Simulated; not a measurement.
# SrMg: vacancy hop by nudged elastic band

The input file (plane waves):

```yaml
crystal:
  lattice:
    - [7.824686, 0.0, 0.0]
    - [0.0, 7.824686, 0.0]
    - [0.0, 0.0, 7.824686]
  atoms:
    - { symbol: Sr, position: [0.24449777, 0.25111999, 0.25155532] }
    - { symbol: Mg, position: [0.00061217, -0.00264921, -0.00128154] }
    - { symbol: Sr, position: [0.25382184, 0.25294003, 0.74954275] }
    - { symbol: Mg, position: [0.00336261, 0.00188842, 0.50059957] }
    - { symbol: Sr, position: [0.25092186, 0.75314544, 0.25062572] }
    - { symbol: Mg, position: [0.0021701, 0.50510807, 5.056e-05] }
    - { symbol: Mg, position: [0.00022229, 0.50182868, 0.50253607] }
    - { symbol: Sr, position: [0.75238951, 0.25022581, 0.25483842] }
    - { symbol: Mg, position: [0.49661497, 0.00272396, 0.00273978] }
    - { symbol: Sr, position: [0.75566885, 0.250532, 0.75092815] }
    - { symbol: Mg, position: [0.49948102, -0.00508907, 0.49597023] }
    - { symbol: Sr, position: [0.74762378, 0.7481457, 0.2437776] }
    - { symbol: Mg, position: [0.49720002, 0.50040667, -0.00156405] }
    - { symbol: Sr, position: [0.7500395, 0.75254669, 0.74462661] }
    - { symbol: Mg, position: [0.49908046, 0.49697463, 0.50225593] }
kpoints:
  mp_grid: { grid: [2, 2, 2] }
magnetization:
  spin_polarized: false
scf:
  occupations: { method: fermi_dirac, width: 0.1 }
hamiltonian:
  pseudopotentials: { kind: paw }
  xc: pbe
basis:
  ecutwfc: 420
neb:
  images: 3
  relax_end_points: true
  climbing: true
  f_tol: 0.05
  max_iterations: 40
  order_check: false
  final_atoms:
    - { symbol: Sr, position: [0.24449777, 0.25111999, 0.25155532] }
    - { symbol: Mg, position: [0.00061217, -0.00264921, -0.00128154] }
    - { symbol: Sr, position: [0.25382184, 0.25294003, 0.74954275] }
    - { symbol: Mg, position: [0.00336261, 0.00188842, 0.50059957] }
    - { symbol: Sr, position: [0.25348195, 0.75058742, 0.74597788] }
    - { symbol: Mg, position: [0.0021701, 0.50510807, 5.056e-05] }
    - { symbol: Mg, position: [0.00022229, 0.50182868, 0.50253607] }
    - { symbol: Sr, position: [0.75238951, 0.25022581, 0.25483842] }
    - { symbol: Mg, position: [0.49661497, 0.00272396, 0.00273978] }
    - { symbol: Sr, position: [0.75566885, 0.250532, 0.75092815] }
    - { symbol: Mg, position: [0.49948102, -0.00508907, 0.49597023] }
    - { symbol: Sr, position: [0.74762378, 0.7481457, 0.2437776] }
    - { symbol: Mg, position: [0.49720002, 0.50040667, -0.00156405] }
    - { symbol: Sr, position: [0.7500395, 0.75254669, 0.74462661] }
    - { symbol: Mg, position: [0.49908046, 0.49697463, 0.50225593] }
```

Launch command:

```bash
dft run input.yaml --threads 4 --pin off --max-ram 8192MiB --backend cpu --events-out ev --progress --plain --runs-dir out
```

Origin of the cell: a database entry, scaled a little.

The cell is 2×2×2 cells of SrMg with one Sr taken out; atom 5 (Sr) hops into the empty site, 3.88 Å away before the end points are relaxed. All atoms were shaken by about 0.02 Å first.

Output (shortened):

```
Warning: neb: disabling space-group detection — the band's intermediate images generally break the endpoint symmetry, so no spatial operation reduces the k-mesh or symmetrises the density, ex […]
Pseudopotentials: kind: paw
Pseudopotential: Sr, paw, valence charge 10, recommended cutoff 420 eV (normal), Sr.paw
Pseudopotential: Mg, paw, valence charge 10, recommended cutoff 420 eV (normal), Mg.paw
Functional definition: PBE
  exchange = pbe_x(kappa = kappa, mu = beta*pi^2/3)
  correlation = pbe_c(beta = beta)
parallel-image band execution: 3 concurrent image workers
NEB image 0
Crystal: 15 atoms, lattice volume = 479.072 Å³
Basis set: ecut = 420 eV, 9315 PW (Γ), exchange–correlation on 108×108×108 points (8 copies of the dense FFT grid, shifted against one another)
Bands: 90, of which v1, the nominal top of the filled ones, is band 75 counted from 1 (74 counted from 0)
[… 6 lines left out …]
Initial density: superposition of atomic densities (neutral atoms: chi_scale 0, normalization atom), corrected by the library's trained network
Functional: x = pbe(κ = 0.804, μ = 0.219515), c = pbe(β = 0.066725)
SCF iter   1: F=—  HF=-40197.819366 eV  Δρ=1.52e-3  dr2=4.08e-2
SCF iter   2: F=—  HF=-40197.814447 eV  Δρ=9.99e-4  dr2=1.85e-2
SCF iter   3: F=—  HF=-40197.812143 eV  Δρ=3.66e-4  dr2=1.74e-3
[… 2 lines left out …]
SCF iter   6: F=—  HF=-40197.812632 eV  Δρ=4.10e-5  dr2=1.45e-5
SCF iter   7: F=—  HF=-40197.812638 eV  Δρ=9.35e-6  dr2=9.82e-7
SCF iter   8: F=-40197.812639 eV  HF=-40197.812639 eV  Δρ=2.78e-6  dr2=4.51e-8
NEB iter   1: max|band force component| = 2.290e0 eV/Å  barrier→ = 4.6873 eV  barrier← = 4.6873 eV  Δτ_max = 0.2000 Å  (47 SCF iters)
NEB iter   2: max|band force component| = 1.371e0 eV/Å  barrier→ = 2.4966 eV  barrier← = 2.4966 eV  Δτ_max = 0.2000 Å  (24 SCF iters)
NEB iter   3: max|band force component| = 7.871e-1 eV/Å  barrier→ = 1.2195 eV  barrier← = 1.2194 eV  Δτ_max = 0.2000 Å  (26 SCF iters)
NEB iter   4: max|band force component| = 3.676e-1 eV/Å  barrier→ = 0.5765 eV  barrier← = 0.5765 eV  CI = image 2  Δτ_max = 0.2000 Å  (24 SCF iters)
NEB iter   5: max|band force component| = 1.034e-1 eV/Å  barrier→ = 0.3154 eV  barrier← = 0.3154 eV  CI = image 2  Δτ_max = 0.0803 Å  (21 SCF iters)
NEB iter   6: max|band force component| = 6.056e-2 eV/Å  barrier→ = 0.3027 eV  barrier← = 0.3027 eV  CI = image 2  Δτ_max = 0.0264 Å  (19 SCF iters)
NEB iter   7: max|band force component| = 7.766e-3 eV/Å  barrier→ = 0.2964 eV  barrier← = 0.2963 eV  CI = image 2  Δτ_max = 0.0000 Å  (16 SCF iters)
--- NEB band (5 images, 7 band iterations, 177 SCF iterations, 60 more in tests of the images' electronic states and relaxations of end points) ---
  forward barrier  = 0.296356 eV
  backward barrier = 0.296341 eV
  lagrangian_above_aufbau_ev (what the smearing adds, to first order; not taken off the barriers): saddle image -0.320119 eV, end points -0.346173 and -0.345372 eV
  climbing image's point = of an order that was not read
  energies are F+E_penalty+E_count in eV, relative to image 0
  image     s (Å)  Δ vs image 0  max|band force component| (eV/Å)
      0    0.0000      0.000000                                 —
      1    1.4411      0.080087                          3.002e-3
  *   2    2.8822      0.296356                          7.766e-3
      3    4.3223      0.080165                          2.843e-3
      4    5.7622      0.000015                                 —
```

The converged band:

```json
{"image": "0", "path over all atoms (Å)": "0.00", "ΔF (eV)": "0.000", "Sr x": "1.96", "y": "5.87", "z (Å)": "1.96"}
{"image": "1", "path over all atoms (Å)": "1.44", "ΔF (eV)": "0.080", "Sr x": "1.96", "y": "5.87", "z (Å)": "2.62"}
{"image": "2", "path over all atoms (Å)": "2.88", "ΔF (eV)": "0.296", "Sr x": "1.96", "y": "5.87", "z (Å)": "3.91"}
{"image": "3", "path over all atoms (Å)": "4.32", "ΔF (eV)": "0.080", "Sr x": "1.96", "y": "5.87", "z (Å)": "5.20"}
{"image": "4", "path over all atoms (Å)": "5.76", "ΔF (eV)": "0.000", "Sr x": "1.96", "y": "5.87", "z (Å)": "5.86"}
```

Relaxed start, forces in eV/Å:

```xyz
15
Lattice="7.825 0.000 0.000 0.000 7.825 0.000 0.000 0.000 7.825" Properties=species:S:1:pos:R:3:forces:R:3 pbc="T T T" image=0
Sr    1.956    1.962    1.954    0.000    0.000    0.000
Mg    0.231   -0.226   -0.231    0.001   -0.001   -0.001
Sr    1.958    1.959    5.867    0.000    0.000    0.000
Mg    0.228   -0.224    4.139    0.001   -0.001    0.001
Sr    1.958    5.873    1.957    0.000    0.000    0.000
Mg    0.233    4.149   -0.233    0.000    0.000    0.000
Mg    0.231    4.147    4.142    0.001    0.001    0.000
Sr    5.871    1.961    1.955    0.000    0.000    0.000
Mg    3.686   -0.222   -0.227   -0.001   -0.001   -0.001
Sr    5.871    1.962    5.869    0.000    0.000    0.000
Mg    3.689   -0.220    4.136   -0.001   -0.001    0.001
Sr    5.871    5.872    1.954    0.000    0.000    0.000
Mg    3.684    4.145   -0.229   -0.001    0.001   -0.001
Sr    5.867    5.874    5.867    0.001    0.000    0.000
Mg    3.687    4.143    4.138   -0.001    0.001    0.001
```

Highest image (2), forces in eV/Å:

```xyz
15
Lattice="7.825 0.000 0.000 0.000 7.825 0.000 0.000 0.000 7.825" Properties=species:S:1:pos:R:3:forces:R:3 pbc="T T T" image=2
Sr    1.955    1.972    1.952   -0.001    0.003    0.004
Mg    0.428   -0.420    0.003    0.004   -0.004    0.002
Sr    1.962    1.949    5.868    0.001   -0.003   -0.004
Mg   -0.355    0.362    3.906    0.000    0.000   -0.001
Sr    1.959    5.873    3.910    0.000    0.000    0.000
Mg    0.428    4.342   -0.024    0.004    0.004   -0.008
Mg   -0.355    3.559    3.923    0.000    0.000    0.005
Sr    5.875    1.967    1.601    0.002    0.003   -0.001
Mg    3.490   -0.421    0.019   -0.004   -0.004    0.008
Sr    5.867    1.954    6.218   -0.002   -0.003    0.001
Mg    4.273    0.362    3.897    0.000   -0.001   -0.005
Sr    5.878    5.867    1.952    0.002   -0.001    0.004
Mg    3.490    4.342   -0.008   -0.004    0.004   -0.002
Sr    5.864    5.879    5.868   -0.002    0.001   -0.004
Mg    4.273    3.559    3.913    0.000    0.001    0.001
```

Relaxed end, forces in eV/Å:

```xyz
15
Lattice="7.825 0.000 0.000 0.000 7.825 0.000 0.000 0.000 7.825" Properties=species:S:1:pos:R:3:forces:R:3 pbc="T T T" image=4
Sr    1.959    1.963    1.952    0.000    0.000    0.000
Mg    0.234   -0.226    0.226    0.001   -0.001    0.001
Sr    1.959    1.959    5.865    0.000    0.000    0.000
Mg    0.231   -0.223    3.679    0.001   -0.001   -0.001
Sr    1.960    5.873    5.863    0.000    0.000    0.000
Mg    0.231    4.145    0.222    0.001    0.001    0.002
Mg    0.228    4.142    3.683    0.002    0.002   -0.002
Sr    5.872    1.959    1.951    0.000    0.000    0.000
Mg    3.685   -0.225    0.226   -0.001   -0.001    0.001
Sr    5.872    1.960    5.865    0.000    0.000    0.000
Mg    3.688   -0.223    3.680   -0.001   -0.002   -0.001
Sr    5.872    5.872    1.952    0.000    0.000    0.000
Mg    3.688    4.144    0.222   -0.001    0.001    0.002
Sr    5.872    5.874    5.865    0.000    0.000    0.000
Mg    3.691    4.142    3.683   -0.002    0.002   -0.002
```

Barrier of this path: 0.30 eV forwards, 0.30 eV backwards, after 7 band iterations.

Caveats: the k mesh is coarse if the cell is a metal; a small cell with a neutral vacancy and no spin, whose shape can make like sites unlike; the cell is held at a rescaled volume, and strain moves barriers; the hop was drawn among near neighbours and need not be the easiest path; few images and a loose tolerance, and neither the top nor the ends were tested for their order.

It ran for 3.3 min on 4 threads of Arm Neoverse V1 (shared host), peak memory 1.8 GiB, from the program's own first density.
